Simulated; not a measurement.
BaCd$_{2}$P$_{2}$ in space group P-3m1 (No. 164; Ba on 1a, Cd on 2d, P on 2d) at seven volumes, r²SCAN in a plane-wave PAW code, shape and atoms relaxed at each. One row is withheld.

```csv
V (Å³/atom),P (GPa),gap on the k-mesh (eV)
23.434,6.49,1.33
24.207,?,?
24.980,1.82,1.19
25.752,0.00,1.12
26.525,-1.56,1.05
27.297,-2.88,0.99
28.070,-3.99,0.91
```

Fit the shown pressures and predict the withheld one.

P = (3/2)B₀(x^(7/2) − x^(5/2))[1 + (3/4)(B′ − 4)(x − 1)] with x = (V₀/V)^(2/3). Least squares on the six rows gives V₀ = 25.750 Å³/atom, B₀ = 56.0 GPa, B′ = 4.39. At V = 24.207, x = 1.0421 and P = 3.96 GPa. The run itself gave 3.96 GPa.

Do the same for the gap.

A parabola in y = ln(V/V₀) gives E_g = 1.12 + (-2.3)y + (-1)y² eV; at y = -0.0618 that is 1.26 eV. The run gave 1.26 eV.

The workflow started from a Materials Project entry (that database holds measured and hypothetical structures alike); the Crystallography Open Database copy checked does not list it. Whether it is the stable phase at ambient conditions was not checked. The r²SCAN relaxation kept the symmetry of its start; whether a distortion lowers the energy is not shown. Spin–orbit coupling is left out wherever it is not named.

Potentials: the later of the program's two PAW sets.
